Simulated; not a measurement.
InP (wurtzite, space group No. 186), PBEsol in a plane-wave PAW code, all energies at zero smearing, with the estimated change up to a 700 eV cutoff added, with one set of potentials and settings (totals compare only within such a set). Cell of 4 atoms (2 In, 2 P): -12531.718 eV.

| element | reference phase | E (eV/atom) |
|---|---|---|
| In | I4/mmm, 1 atoms in the cell | -5525.4106 |
| P | Cmce, 4 atoms in the cell | -740.0371 |

Formation energy per atom, worked out: (-12531.718 − 2×(-5525.4106) − 2×(-740.0371))/4 = -0.206 eV/atom (-20 kJ per mol of atoms), at 0 K, without zero-point energy or fitted corrections.

Space group P6_3mc (wurtzite). The workflow started from a Materials Project entry (that database holds measured and hypothetical structures alike); the Crystallography Open Database copy checked does not list it. It is not the phase usual at ambient conditions (space group No. 216). The cell was relaxed with PBEsol under the symmetry of its start; whether a distortion lowers the energy is not shown. The references are the lowest solids computed at this level, not always the standard phases.

Potentials: the later of the program's two PAW sets.
